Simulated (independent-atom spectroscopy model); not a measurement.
**Simulated characterisation of CsMgCl₃**

Density 3.075 g/cm³ (from a DFT-relaxed cell); formula mass 264 g/mol; mass fractions Cs 50.4 %, Mg 9.2 %, Cl 40.4 %.

**Photoelectron survey.** Peak areas are calculated for a homogeneous solid (computed cross sections, dipole angular factors, TPP-2M paths, tabulated binding energies of the elements, no chemical shifts). The TPP-2M gap parameter is set to 0, which shortens the paths if the solid is an insulator. Listed are full shells bound by more than 14 eV, with kinetic energy above 150 eV and area above 1 % of the strongest (a doublet is listed only if both partners pass the cuts on binding and kinetic energy, and then whole if its stronger partner passes 1 %); Auger lines and the 2s levels of N, O and F are left out, and shallow levels are bands in real solids.

Conditions: photon energy 1486.7 eV, 54.7° between source and analyser.

```tsv
binding energy (eV)	assignment	relative intensity
18.0	Cl 3s	3.9
22.7	Cs 5s	1.3
49.3	Mg 2p	2.3
77.5	Cs 4d5/2	21.3
79.8	Cs 4d3/2	14.7
88.6	Mg 2s	3.9
161.3	Cs 4p3/2	16.7
172.4	Cs 4p1/2	8.2
200.0	Cl 2p3/2	28.7
202.0	Cl 2p1/2	14.7
232.3	Cs 4s	6.7
270.0	Cl 2s	31.3
726.6	Cs 3d5/2	100.0
740.5	Cs 3d3/2	68.2
1003.0	Cs 3p3/2	35.6
1071.0	Cs 3p1/2	14.9
1211.0	Cs 3s	7.9
1303.0	Mg 1s	18.4
```

**X-ray fluorescence.** Simulated primary fluorescence of a thick homogeneous sample (Sherman equation, xraylib cascade cross sections); no secondary enhancement or detector response. Only a fixed set of main lines is modelled (Kα, Kβ; from Sc Lℓ, Lη, Lα, Lβ1-4,6,15, Lγ1-3; from Gd Mα and Mβ, which are rough), and Siegbahn partners within 80 eV are merged at their weighted mean. Lines under 1 keV or 0.3 % are left out.

Conditions: 22.163 keV photons, incidence 60°, take-off 40° from the surface.

| energy (keV) | assignment | relative intensity | depth (μm) |
| --- | --- | --- | --- |
| 2.622 | Cl Kα1,2 | 33.2 | 2.7 |
| 2.816 | Cl Kβ1,3 | 3.2 | 3.3 |
| 3.795 | Cs Lℓ | 2.8 | 3.5 |
| 4.142 | Cs Lη | 1.5 | 4.4 |
| 4.285 | Cs Lα1,2 | 100.0 | 4.8 |
| 4.620 | Cs Lβ1 | 72.1 | 5.7 |
| 4.690 | Cs Lβ3,4 | 53.0 | 6.0 |
| 4.781 | Cs Lβ6 | 1.1 | 6.3 |
| 4.935 | Cs Lβ2,15 | 21.7 | 6.8 |
| 5.281 | Cs Lγ1 | 9.0 | 4.6 |
| 5.549 | Cs Lγ2,3 | 8.4 | 4.2 |

The depth is the 1/e sampling depth of each line in this geometry.

**Electron-excited X-ray lines.** Calculated thin-foil intensities (RBEB ionisation, xraylib yields and rates) for an ideal detector. Only a fixed set of main lines is modelled (Kα, Kβ; from Sc Lℓ, Lη, Lα, Lβ1-4,6,15, Lγ1-3; from Gd Mα and Mβ, which are rough), and Siegbahn partners within 80 eV are merged at their weighted mean. Lines under 0.5 % are left out.

Conditions: 200 keV beam, spectrum up to 40 keV.

| energy (keV) | assignment | relative intensity |
| --- | --- | --- |
| 1.254 | Mg Kα1,2 | 26.7 |
| 2.622 | Cl Kα1,2 | 100.0 |
| 2.816 | Cl Kβ1,3 | 8.1 |
| 3.795 | Cs Lℓ | 1.2 |
| 4.285 | Cs Lα1,2 | 32.2 |
| 4.620 | Cs Lβ1 | 14.4 |
| 4.690 | Cs Lβ3,4 | 5.7 |
| 4.935 | Cs Lβ2,15 | 4.9 |
| 5.281 | Cs Lγ1 | 2.2 |
| 5.549 | Cs Lγ2,3 | 1.3 |
| 30.625 | Cs Kα2 | 2.5 |
| 30.973 | Cs Kα1 | 4.6 |
| 34.964 | Cs Kβ1,3 | 1.3 |

**X-ray optical constants.** With n = 1 − δ + iβ, δ and β are computed by summing Henke factors over the formula unit; they are rough near edges. The attenuation length counts photoabsorption alone, and no critical angle is given where β exceeds 0.3 δ.

```tsv
hν (eV)	δ	β	attenuation length (μm)	critical angle (°)
61.2	2.602e-02	9.902e-03	0.163	–
71.8	1.486e-02	1.214e-02	0.113	–
277	3.641e-03	2.845e-03	0.125	–
2293.2	9.942e-05	1.417e-05	3.04	0.808
2984.3	5.773e-05	1.119e-05	2.96	0.616
6403.8	1.370e-05	1.799e-06	8.56	0.300
6930.3	1.183e-05	1.355e-06	10.5	0.279
8047.8	8.870e-06	7.864e-07	15.6	0.241
13500	3.157e-06	1.140e-07	64.1	0.144
17800	1.807e-06	3.991e-08	139	0.109
```

The total electron density is 0.829 per Å³.
